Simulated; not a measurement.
# How far is this Rb₂ZrBr₆ from the hull?

Level of theory: DFT PBE, scalar-relativistic, plane waves, PAW. Settings: cutoff 420 eV, Γ-centred meshes spaced at most about 0.3 Å⁻¹, and about 0.25 Å⁻¹ or finer for metals (2π included), Gaussian smearing. No spin polarisation.

Formation energies are uncorrected and refer to the elements' standard structures at the same level. The references include crystalline Br.

These are static total energies at zero pressure. Weakly bound directions are ill-defined at this level, which has no dispersion term (ZrBr4 Pa-3). The reference form of Br is held partly by dispersion forces, which this level lacks.

The competitors are the elements and 5 reference phases of this chemical system (from databases or known types: RbBr, RbBr3, ZrBr, ZrBr3, ZrBr4), relaxed at the same level; other known phases may be missing.

The candidate was reached from: perovskite family, tilts a0a0a0, layer order on B.

```cif
data_structure
_symmetry_space_group_name_H-M 'P 1'
_symmetry_Int_Tables_number 1
_cell_length_a 5.4332
_cell_length_b 5.4332
_cell_length_c 12.6191
_cell_angle_alpha 90.000
_cell_angle_beta 90.000
_cell_angle_gamma 90.000
_cell_volume 372.51
loop_
_atom_site_label
_atom_site_type_symbol
_atom_site_fract_x
_atom_site_fract_y
_atom_site_fract_z
_atom_site_occupancy
Rb1 Rb 0.50000 0.50000 0.34321 1
Rb2 Rb 0.50000 0.50000 0.65679 1
Zr1 Zr 0.00000 0.00000 0.00000 1
Br1 Br 0.50000 0.00000 0.00000 1
Br2 Br 0.00000 0.50000 0.00000 1
Br3 Br 0.00000 0.00000 0.20374 1
Br4 Br 0.50000 0.00000 0.50000 1
Br5 Br 0.00000 0.50000 0.50000 1
Br6 Br 0.00000 0.00000 0.79626 1
```

Problem. Is it stable, and against what?

Solution. Not stable. Its formation energy is -1.363 eV/atom. The lowest competing mixture at this composition is this:

| phase | space group | source | share of atoms | ΔE_f (eV/atom) |
| --- | --- | --- | --- | --- |
| RbBr | Fm-3m (No. 225) | textbook type | 0.4444 | -1.770 |
| ZrBr4 | Pa-3 (No. 205) | Materials Project | 0.5556 | -1.385 |

The mixture lies at -1.556 eV/atom, and the candidate lies 193 meV/atom above it. The candidate matches no cell in the subsets of the Crystallography Open Database and the Materials Project at hand. It is metastable at best. Whether it is a true minimum wasn't tested by phonons.
